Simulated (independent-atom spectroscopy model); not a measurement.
Calculated for a thin film: kinematic factor at the mean atomic weight, Rutherford cross section in the laboratory frame with L'Ecuyer screening, area = atoms × cross section. Energy loss, isotope splitting and nuclear resonances are left out, resolution is ideal, and atoms about as light as the ion give no peak. Conditions: 2 MeV ⁷Li ions, scattering angle 120°.

Problem. Which composition gives this spectrum?

```csv
energy (keV),relative intensity
1531,21.4
1605,32.6
1696,100.0
1784,50.3
```

In this model the signal per atom, relative to the largest, is 0.213 for the peak at 1531, 0.325 for the peak at 1605, 0.497 for the peak at 1696, 1.00 for the peak at 1784.

A. Te₃MoWSe
B. Te₆MoW₃Se₂
C. Te₆Mo₃WSe₂
D. Te₄Mo₂WSe₂

Solution. D. Assignments: 1531 Se, 1605 Mo, 1696 Te, 1784 W. Intensity over signal per atom gives Se 21.4/0.213 ≈ 100, Mo 32.6/0.325 ≈ 100, Te 100.0/0.497 ≈ 200, W 50.3/1.00 ≈ 50, in the ratio 2 : 2 : 4 : 1.
